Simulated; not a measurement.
SbAs:
```
CELL_PARAMETERS angstrom
      2.05171     1.18455     3.35193
     -2.05171     1.18455     3.35193
      0.00000    -2.36911     3.35193
ATOMIC_POSITIONS crystal
  As 0.00000 0.00000 0.00000
  Sb 0.50000 0.50000 0.50000
```

Relaxed with r²SCAN. Special points in fractions of this cell's reciprocal vectors: Γ (0.000, 0.000, 0.000); T (0.500, 0.500, 0.500); H2 (0.750, 0.250, 0.500); H0 (0.500, -0.250, 0.250); L (0.500, 0.000, 0.000); S0 (0.375, -0.375, 0.000); S2 (0.625, 0.000, 0.375); F (0.500, 0.000, 0.500).

Question: List the band energies nearest the Fermi level at these points for plane-wave PAW r²SCAN.

Answer: In eV from the Fermi level; about four levels below and three above (degenerate sets whole), none deeper than 8.9 eV; points with the same levels are listed once.

```tsv
k	below	above
Γ	-4.85 -2.05 -2.05 -2.05	3.90 3.90 3.90
T	-1.18 -1.18 -0.32 -0.32 -0.01	0.86 9.72 10.65
H2	-5.65 -5.65 -0.06	0.46 5.88 5.88
L	-1.18 -1.18 -0.33 -0.33 -0.01	0.86 9.72 10.66
S0	-6.10 -3.59 -3.05	3.59 4.10 4.96
F	-8.09 -6.60 -4.23 -4.23	2.58 6.05 6.05
```

Space group Fm-3m (rock salt). The workflow started from an entry of the Crystallography Open Database (COD); the relaxed space group is not among those it files for this formula. COD files the formula under space group No. 166, so this cell is another polymorph or a model. Its standing as an ambient phase is unchecked. The r²SCAN relaxation kept the symmetry of its start. At this level the phase is dynamically unstable (imaginary phonons). Point labels and valley counts follow the cell and symmetry of the run, lower than the named group. Spin–orbit coupling is left out wherever it is not named.

Potentials: the later of the program's two PAW sets.
